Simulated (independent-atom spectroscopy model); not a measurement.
Model calculation of the angle-resolved photoelectron peak ratio of a uniform film on a substrate, with effective attenuation lengths from TPP-2M inelastic mean free paths (nominal band gaps) corrected for elastic scattering by the single-scattering albedo, Dirac-Hartree-Slater cross sections, magic-angle geometry in the dipole approximation. Angles are from the surface normal. Film V (5.94 g/cm³) on Si (2.33 g/cm³), photon energy 1253.6 eV, peaks V 2p3/2 (film) and Si 2s (substrate).

Attenuation lengths: 1.19 nm for the film peak in the film, 1.67 nm for the substrate peak in the film and 2.33 nm in the substrate.

Task: The model is R = R∞·[1 − exp(−d/(L_f cos θ))]/exp(−d/(L_s cos θ)), with L_f and L_s the lengths of the film and substrate peaks in the film, and R∞ = 5.130 the ratio of the two bulk signals. How thick is the film?

```csv
emission angle (°),film/substrate ratio
0,57.7
10,60.1
20,68.0
30,85.5
40,125
45,163
50,232
```

Result: d = 4.1 nm. At normal emission 1 − exp(−d/L_f) = 0.968 and exp(−d/L_s) = 0.0861, which gives R ≈ 57.7.
